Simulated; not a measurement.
IrW (Pmma), relaxed with PBE (plane waves, PAW): a = 4.480 Å, b = 2.785 Å, c = 4.857 Å, α = β = γ = 90.00°.

| Item | Value |
|---|---|
| ΔH_f (eV/atom) | -0.30 |

**Question.** The same phase is relaxed and computed with r²SCAN in the same code. What are the cell and these values now?

**Answer.** a = 4.4537 Å, b = 2.7675 Å, c = 4.8272 Å, α = β = γ = 90.00°.

ΔH_f (eV/atom): -0.30

Standing as an ambient phase not checked: IrW, Pmma (Ir on 2f, W on 2e). All cells were relaxed under the symmetry of their starts (and spin orders); stability against distortions was not tested throughout. Rows with no word on spin ran without spin polarisation. Spin–orbit coupling is left out wherever it is not named.

Potentials: the later of the program's two PAW sets.

The program is a plane-wave DFT code.

Formation energies count from the lowest solids of the elements computed at the same level, not from gases.
